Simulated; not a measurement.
Starting cell, hypothetical Ta (diamond):

```xyz
4
Lattice="0.0000 6.0035 6.0035 3.0017 3.0017 6.0035 3.0017 3.0017 0.0000" Properties=species:S:1:pos:R:3 pbc="T T T"
Ta     4.5026     4.5026     4.5026
Ta     4.5026     7.5043     7.5043
Ta     3.0017     3.0017     3.0017
Ta     3.0017     6.0035     6.0035
```

The atoms are displaced by Q × the pattern below (from a DFPT mode at X = (0.5, 0.5, 0.0), largest move 1; Q in Å), at fixed cell. It is one choice among 2 degenerate patterns. (q is in reciprocal vectors of the primitive cell; the cell shown is doubled to hold the pattern.)

```
atom       x       y      z
----  ------  ------  -----
Ta1    0.000  -1.000  0.000
Ta2    0.000   1.000  0.000
Ta3   -1.000   0.000  0.000
Ta4    1.000   0.000  0.000
```

Computed with PBEsol (plane waves to 420 eV, PAW, scalar-relativistic). k mesh 13×13×13 (Γ-centred), Fermi-Dirac smearing 0.05 eV. Energies are smeared free energies. With partly filled bands, energies and forces of such displacements shift with the k mesh and the smearing. Spin-orbit coupling is left out, though Ta is heavy. Ta is run without spin polarisation. Ta was placed on the diamond prototype; in this space group it isn't among the measured cells at hand, so it is a hypothetical phase, unless it forms under other conditions; the measured ambient cells at hand have space group No. 229. Ta was relaxed with its symmetry unable to fall. The zero of ΔE is the undisplaced structure. The last digit holds for this mesh only.

```csv
Q (Å),ΔE (meV/cell)
-0.660,-3915.3
-0.550,withheld
-0.440,-2307.9
-0.330,-1447.8
-0.220,-695.3
-0.110,-183.3
0.000,0.0
0.110,-183.3
0.220,-695.3
0.330,-1447.8
0.440,-2307.9
0.550,withheld
0.660,-3915.3
```

Problem. Fit an even polynomial form (powers 2, 4, 6) to the given rows and predict ΔE at Q = -0.550.

Solution. Least squares on the 11 given rows: ΔE = (-15320)·Q² + (19940)·Q⁴ + (-12420)·Q⁶, in meV/cell with Q in Å; root-mean-square residual 0.78 meV/cell. At -0.550 the fit gives -3153.5 meV/cell; the calculation gives -3159.6 meV/cell, so the interpolation is off by 6.1 (+0.2 %). The quadratic term alone would give -4634.3 meV/cell: it is negative, as the undisplaced cell is unstable along this move.

(For displaced atoms, the force is minus the slope of the energy, and its curvature is a force constant, which sets phonon frequencies.)
